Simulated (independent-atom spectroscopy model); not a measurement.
# X-ray fluorescence of Cs₆K₃GaSb₄

Material: Cs₆K₃GaSb₄, density 3.866 g/cm³ (from a DFT-relaxed cell). Calculated with the Sherman equation for a thick sample under monochromatic light: primary fluorescence only, ideal detector. Only a fixed set of main lines is modelled (Kα, Kβ; from Sc Lℓ, Lη, Lα, Lβ1-4,6,15, Lγ1-3; from Gd Mα and Mβ, which are rough), and Siegbahn partners within 80 eV are merged at their weighted mean. Lines under 1 keV or 0.3 % are left out.

Conditions: 40 keV photons, incidence 60°, take-off 40° from the surface.

```tsv
energy (keV)	assignment	relative intensity	depth (μm)
3.604	Sb Lα1,2	0.37	3.5
4.285	Cs Lα1,2	0.67	3.0
4.620	Cs Lβ1	0.35	3.1
9.243	Ga Kα1,2	0.34	8.2
26.111	Sb Kα2	33.7	61
26.359	Sb Kα1	63.6	62
29.710	Sb Kβ1,3	20.6	70
30.393	Sb Kβ2	4.1	72
30.625	Cs Kα2	53.2	49
30.973	Cs Kα1	100.0	50
34.964	Cs Kβ1,3	34.4	59
35.819	Cs Kβ2	7.4	60
```

The depth is the 1/e sampling depth of each line in this geometry.

No peak is listed for K: its lines are not excited, lie outside the range or fall under the cut.
